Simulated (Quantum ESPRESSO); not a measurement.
## Quadrupole interaction in SnI₂

```xyz
6
Lattice="7.5839 0.0000 0.0000 0.0000 7.5839 0.0000 0.0000 0.0000 4.6195" Properties=species:S:1:pos:R:3 pbc="T T T"
Sn     0.0000     0.0000     0.0000
Sn     3.7919     3.7919     2.3097
I      2.2446     2.2446     0.0000
I      5.3393     5.3393     0.0000
I      1.5473     6.0365     2.3097
I      6.0365     1.5473     2.3097
```
Geometry: a computed entry of the Materials Project; it was not checked against measured cells. It is SnI2 in P4₂/mnm; whether this form has been observed was not checked. Stability against distortions was not tested.

Computed: field gradients by the PAW reconstruction of the field gradient on a scalar-relativistic PBE ground state (a modified build of Quantum ESPRESSO, JTH datasets), 20 Ha, k-mesh 3×3×5 through Γ.

```
site                  site symmetry  Vzz (10²¹ V/m²)   η_Q  ∣C_Q∣ (MHz)
--------------------  -------------  ---------------  ----  -----------
Sn (atoms 1, 2)                 mmm            -1.65  0.09            –
I (atoms 3, 4, 5, 6)            m2m           -37.17  0.67   626 (¹²⁷I)
```

Quadrupole moments taken as inputs (sizes, barn, from the tables of PySCF and pymatgen): ¹²⁷I 0.696.

Convention: |Vzz| is the largest principal value, η_Q = (Vxx − Vyy)/Vzz, |C_Q| = |eQVzz/h|. Cores are frozen. Sn, I had no test against all-electron runs. Spin–orbit coupling is left out, a limit on Sn, I. The structure is static (0 K, no zero-point motion).
